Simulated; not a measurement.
TiB2, in the lowest among the structures calculated here: P6/mmm (No. 191), hP3; a = b = 3.017 Å, c = 3.185 Å, α = β = 90.00°, γ = 120.00°; Ti 1a (0.000, 0.000, 0.000); B 2d (0.333, 0.667, 0.500). Method: PBEsol (plane waves to 420 eV, PAW, scalar-relativistic). Element references, the lowest calculated here: Ti (P6₃/mmc), B (R-3m).

Total energies (eV/atom, σ → 0; comparable only within this code, potentials and settings):

```json
[
 {"phase": "TiB2 (P6/mmm)", "E (eV/atom)": "-927.541"},
 {"phase": "Ti (P6₃/mmc)", "E (eV/atom)": "-2473.897"},
 {"phase": "B (R-3m)", "E (eV/atom)": "-152.668"}
]
```

### Question
What is the formation energy of this P6/mmm form of TiB2 from the elements?

### Answer
E_f = -927.541 − [1 × (-2473.897) + 2 × (-152.668)] / 3 = -1.13 eV/atom (-3.4 eV per formula unit).

Static energies, no anion corrections, no zero-point energy. Values are rounded to 0.01 eV/atom. The compounds carry no spin polarisation.
